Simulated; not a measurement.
An input:

Input:
```yaml
crystal:
  lattice:
    - [3.8388055329, 0.0, 0.0]
    - [0.0, 3.8388055329, 0.0]
    - [0.0, 0.0, 3.8388055329]
  atoms:
    - { symbol: Mg, position: [0.0, 0.0, 0.0] }
    - { symbol: Cu, position: [0.5, 0.5, 0.0] }
    - { symbol: Cu, position: [0.5, 0.0, 0.5] }
    - { symbol: Cu, position: [0.0, 0.5, 0.5] }
    - { symbol: H, position: [0.5, 0.5, 0.5] }
kpoints:
  mp_grid: { grid: [11, 11, 11] }
basis: { xc_grid: 2 }
hamiltonian:
  xc: pbe
  pseudopotentials: { paw: { folder: ./paw }, kind: paw }
scf:
  occupations: { method: gaussian, width: 0.05 }
relax:
  f_tol: 0.01
  max_steps: 60
  cell: { stress_tol: 0.03 }
output: { eigenvalues: true }
```

How many symmetry operations and irreducible k-points will the run report?

48 operations, 56 of 1331 k-points.

With a cutoff of 420 eV, how many plane waves at Γ?

1141.

It took about 28 core-seconds (a rough figure) on shared server cores.

Space group Pm-3m (anti-perovskite). The start of the workflow was typed in or built on a structure type; neither database checked (COD, Materials Project) lists it. Whether it is the stable phase at ambient conditions was not checked. The PBE relaxation kept the symmetry of its start; whether a distortion lowers the energy is not shown. No spin polarisation was allowed.

Potentials: the earlier of the program's two PAW sets.

The program is a plane-wave DFT code.
